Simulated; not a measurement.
MnO$_{2}$:
```
MnO2
1.0
    2.82911     0.00000     0.00000
    0.00000     4.50422     0.00000
    0.00000     0.00000     9.18608
Mn O
4 8
Direct
  0.50000   0.72531   0.63571
  0.00000   0.77469   0.36429
  0.00000   0.22531   0.86429
  0.50000   0.27469   0.13571
  0.50000   0.43976   0.78067
  0.00000   0.06024   0.21933
  0.00000   0.93976   0.71933
  0.50000   0.56024   0.28067
  0.50000   0.03935   0.96382
  0.00000   0.46065   0.03618
  0.00000   0.53935   0.53618
  0.50000   0.96065   0.46382
```
The run started spin-polarised and ended antiferromagnetic, with the Mn spins alternating between successive Mn planes along the first cell vector.

Relaxed with PBEsol. Special points in fractions of this cell's reciprocal vectors: Γ (0.000, 0.000, 0.000); X (0.500, 0.000, 0.000); S (0.500, 0.500, 0.000); Y (0.000, 0.500, 0.000); Z (0.000, 0.000, 0.500); U (0.500, 0.000, 0.500); R (0.500, 0.500, 0.500); T (0.000, 0.500, 0.500).

List the band energies nearest the valence-band maximum at these points for the unnamed program at the PBEsol level (PAW).

In eV from the valence-band maximum; about four levels below and three above (degenerate sets whole), none deeper than 8.9 eV; points with the same levels are listed once.

| k | below | above |
|---|---|---|
| Γ ↑ | -0.94 -0.86 -0.83 -0.49 | 0.65 0.95 0.99 |
| X ↑ | -1.23 -0.82 -0.68 -0.57 | 1.33 1.34 1.44 |
| S ↑ | -1.25 -0.87 -0.83 -0.75 | 1.24 1.27 1.28 |
| Y ↑ | -1.29 -0.95 -0.27 0.00 | 0.63 0.74 0.85 |
| Z ↑ | -1.10 -1.10 -0.66 -0.66 | 0.97 0.97 1.03 1.03 |
| U ↑ | -1.04 -1.04 -0.57 -0.57 | 1.24 1.24 1.50 1.50 |
| R ↑ | -0.98 -0.98 -0.83 -0.83 | 1.16 1.16 1.47 1.47 |
| T ↑ | -1.26 -1.26 -0.27 -0.27 | 0.84 0.84 1.00 1.00 |

Space group Pnma. The workflow started from a Materials Project entry (that database holds measured and hypothetical structures alike); the Crystallography Open Database files this formula in space group No. 62, but the cells were not matched. It is not the phase usual at ambient conditions (space group No. 136). Symmetry was held in the PBEsol relaxation, as lowered by the spin order; whether a distortion lowers the energy is not shown. Magnetic state: antiferromagnetic, chosen from 4 collinear starts compared on coarse meshes (ties went to the first, and starts can fall back to one state), not a proven ground state. No Hubbard U is applied. Point labels and valley counts follow the cell and symmetry of the run, lower than the named group.

Potentials: the later of the program's two PAW sets.
